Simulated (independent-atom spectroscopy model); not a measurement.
# X-ray reflectivity of Si₃N₄ / GaAs

Calculated: specular X-ray reflectivity by Parratt recursion with Névot-Croce roughness and Henke factors; no beam divergence or background; θ is the grazing angle of incidence, not 2θ. Photon energy 6930.3 eV; layers from the top.

```tsv
layer	density (g/cm³)	thickness (nm)	roughness of its top (nm)
Si₃N₄	2.92	3.11	0.49
GaAs	5.32	substrate	0.21
```

```
θ (°)  log₁₀ R
  0.1    -0.01
 0.15    -0.01
  0.2    -0.02
 0.25    -0.03
  0.3    -0.04
 0.35    -0.13
  0.4    -0.90
 0.45    -1.38
  0.5    -1.75
 0.55    -2.09
  0.6    -2.40
 0.65    -2.72
  0.7    -3.04
 0.75    -3.37
  0.8    -3.72
 0.85    -4.04
  0.9    -4.22
 0.95    -4.19
    1    -4.09
 1.05    -3.99
  1.1    -3.92
 1.15    -3.87
  1.2    -3.84
 1.25    -3.83
  1.3    -3.83
 1.35    -3.85
  1.4    -3.87
 1.45    -3.90
  1.5    -3.94
 1.55    -3.99
  1.6    -4.04
 1.65    -4.10
  1.7    -4.17
 1.75    -4.25
  1.8    -4.33
 1.85    -4.42
  1.9    -4.51
 1.95    -4.62
    2    -4.73
 2.05    -4.86
```

The reflectivity stays below one half from 0.4° on. Away from its ends the grid shows 1 minimum deeper than 0.02 in log₁₀ R, and log₁₀ R is -4.9 at 2.05°.
